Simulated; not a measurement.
**A decomposition energy, worked out: LiAlBW**

Level of theory: DFT PBE, scalar-relativistic, plane waves, PAW. All cells share a 420 eV cutoff and Γ-centred k meshes spaced at most about 0.3 Å⁻¹ (about 0.25 or finer for metals, 2π included). No spin polarisation.

Formation energies are uncorrected and refer to the elements' standard structures at the same level.

These are static total energies at zero pressure. Spin–orbit coupling, which can matter for W, is left out.

A trial structure of LiAlBW (reached from: a relaxed cell, shaken at random and relaxed again; relaxed: space group P3m1 (No. 156), a = 3.056 Å, c = 7.219 Å) has a formation energy of 0.250 eV/atom. At its composition the lowest mixture among the elements and 21 reference phases computed alike (others may be missing) consists of these:

```tsv
phase	source	ΔE_f (eV/atom)
Li3Al2 (R-3m)	Materials Project	-0.191
BW (I4_1/amd)	COD	-0.373
AlBW (Cmcm)	Materials Project	-0.299
```

Task: Write the balanced decomposition and find its energy per atom, per formula unit and per mole of formula units.

Result: Balancing Li, Al, B and W gives 3 LiAlBW → Li3Al2 + 2 BW + AlBW. The left side holds 12 atoms, and the products take 5/12 (Li3Al2), 4/12 (BW) and 3/12 (AlBW) of them. The mixture therefore lies at 5/12 × (-0.191) + 4/12 × (-0.373) + 3/12 × (-0.299) = -0.279 eV/atom. The reaction energy is -0.279 − (0.250) = -0.529 eV/atom. Times 4 atoms that is -2.116 eV per LiAlBW, and times 96.485 it is -204 kJ per mole of LiAlBW. Decomposition is downhill, so the trial structure is unstable against this mixture.
